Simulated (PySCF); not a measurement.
A molecule has these computed properties:

highest occupied level (PBE/def2-TZVPD, PySCF; gas phase, geometry PBE0-D3(BJ)/def2-TZVP): -16.18 eV
mean static polarisability (B3LYP/def2-TZVPD, PySCF; gas phase, geometry TPSSh-D3(BJ)/def2-TZVP): 19.5 bohr³
mean static polarisability (PBE/def2-TZVPD, PySCF; gas phase, geometry PBE0-D3(BJ)/def2-TZVP): 19.8 bohr³
orbital gap (B3LYP/def2-TZVPD, PySCF; gas phase, geometry TPSSh-D3(BJ)/def2-TZVP): 8.05 eV
mean static polarisability (CAM-B3LYP/def2-TZVPD, PySCF; gas phase, geometry PBE0-D3(BJ)/def2-TZVP): 19.2 bohr³
orbital gap (CAM-B3LYP/def2-TZVPD, PySCF; gas phase, geometry PBE0-D3(BJ)/def2-TZVP): 11.30 eV
highest occupied level (B3LYP/def2-TZVPD, PySCF; gas phase, geometry TPSSh-D3(BJ)/def2-TZVP): -17.66 eV
orbital gap (PBE/def2-TZVPD, PySCF; gas phase, geometry PBE0-D3(BJ)/def2-TZVP): 5.82 eV
highest occupied level (CAM-B3LYP/def2-TZVPD, PySCF; gas phase, geometry PBE0-D3(BJ)/def2-TZVP): -19.31 eV

Question: Which substance is it?
(A) FSn+ (SMILES [F][Sn+])
(B) H2SSe (SMILES S[SeH])
(C) FSr (SMILES [F][Sr], multiplicity 2)
(D) HF2S+ (SMILES F[SH+]F)

Answer: D, HF2S+ (SMILES F[SH+]F). The others differ: H2SSe (SMILES S[SeH]) has highest occupied level -7.00 eV (B3LYP/def2-TZVPD, PySCF; gas phase, geometry PBE0-D3(BJ)/def2-TZVP) and orbital gap 5.25 eV (B3LYP/def2-TZVPD, PySCF; gas phase, geometry PBE0-D3(BJ)/def2-TZVP); FSn+ (SMILES [F][Sn+]) has mean static polarisability 25.9 bohr³ (PBE/def2-TZVPD, PySCF) and orbital gap 5.08 eV (PBE/def2-TZVPD, PySCF); FSr (SMILES [F][Sr], multiplicity 2) has mean static polarisability 174 bohr³ (PBE/def2-TZVPD, PySCF; gas phase, geometry B3LYP-D3(BJ)/def2-TZVPD) and mean static polarisability 157 bohr³ (B3LYP/def2-TZVPD, PySCF; gas phase, geometry B3LYP-D3(BJ)/def2-TZVPD).
